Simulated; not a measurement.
WC-type AcN

The computed numbers are results of PBEsol, scalar-relativistic (no spin polarisation) in a plane-wave PAW code at 600 eV, 10×10×10 k-mesh, Gaussian smearing of 0.05 eV. The datasets are the program's generated set soft_2.

```
Ac N
1.0
     3.65516    0.00000    0.00000
    -1.82758    3.16546    0.00000
     0.00000    0.00000    3.33379
Ac N
1 1
Direct
  0.00000 0.00000 0.00000
  0.66667 0.33333 0.50000
```

The structure was built from a prototype; whether the compound forms in it isn't claimed.

The run above is the reference. The same cell was run again with other input settings; several of them aren't fit for production, so the rows show the settings' effect and aren't properties of the material.

| keys changed | outcome | ΔE (meV/atom) | P (GPa) | gap on the mesh (eV) | cell moment (μB) | largest force component (eV/Å) | SCF iterations | rough core-seconds | new warnings |
| --- | --- | --- | --- | --- | --- | --- | --- | --- | --- |
| none (reference) | converged | 0.0 | 0.0 | metal | – | 0.000 | – | – | – |
| hamiltonian.hubbard: {"sites": [{"species": "Ac", "l": "f", "u_eff": 8.0}], "double_counting": "amf"}; scf.algorithm: "density_mixing"; hamiltonian.xc: "pbesol" → "pbe" | converged | – | 4.4 | metal | – | 0.000 | 8 | 12 | filled band counts differ across k points |
| accuracy: "medium"; scf.mixing.algorithm: "broyden"; scf.mixing.beta: 0.1; scf.mixing.ndim: 2; hamiltonian.dispersion: "d4" | converged | – | -5.2 | metal | – | 0.000 | 18 | 13 | – |
| scf.mixing.preconditioner: "ldos"; hamiltonian.xc: "pbesol" → "lda" | converged | – | -2.4 | metal | – | 0.000 | 8 | 15 | – |
| crystal.symmetry: {"detect": false}; basis.ecutwfc: 600 → "800 eV" | converged | -0.3 | 0.0 | metal | – | 0.000 | 7 | 70 | – |
| accuracy: "high"; hamiltonian.pseudopotentials: {"kind": "paw", "source": "jth"}; scf.initial_density.chi_scale: 0.1 | refused | – | – | – | – | – | 0 | 0.1 | – |
| accuracy: "low"; hamiltonian.xc: "pbesol" → "lda"; scf.mixing.algorithm: "anderson"; scf.mixing.beta: 0.3; scf.mixing.ndim: 16 | converged | – | -2.4 | metal | – | 0.000 | 9 | 9 | – |
| accuracy: "low" | converged | 0.0 | 0.0 | metal | – | 0.000 | 7 | 12 | – |

ΔE is the energy with the smearing extrapolated to zero. It is left out where the change alters the Hamiltonian or the spin treatment. The varied runs start from atomic densities (corrected by the program's trained start where that serves), with the default search for lower states unless a row changes it.

- Message for «accuracy: "high"; hamiltonian.pseudopotentials: {"kind": "paw", "source": "jth"}; scf.initial_density.chi_scale: 0.1»: inconsistent input (hamiltonian.pseudopotentials.source, hamiltonian.xc, hamiltonian.pseudopotentials.xc_functional): this build's library has no table of `source: jth` for `kind: paw` and the PBEsol files: it has one for `kind: paw` and the PBE files, or for `kind: paw` and the LDA files. Leave `source` out

Problem. What happens with these changes: scf.occupations.method: "gaussian" → "fermi_dirac"; scf.occupations.width: 0.05 → 0.15?

Solution. outcome converged, ΔE (meV/atom) 1.3, P (GPa) 0.0, gap on the mesh (eV) metal, largest force component (eV/Å) 0.000, SCF iterations 7, rough core-seconds 8.

The pair part of a dispersion correction pulls inward (a three-body part mostly pushes out), and in metals and ionic crystals with large ions it often overbinds.

1 further run (cut off, refused for memory, with changed atoms or starts, or in doubt) is left out.

Of the reference: No spin–orbit coupling, a notable omission for heavy elements.

Hardware used for the timed runs behind this: 4 threads of Arm Neoverse V2. The hosts were shared, and the program was a development build.
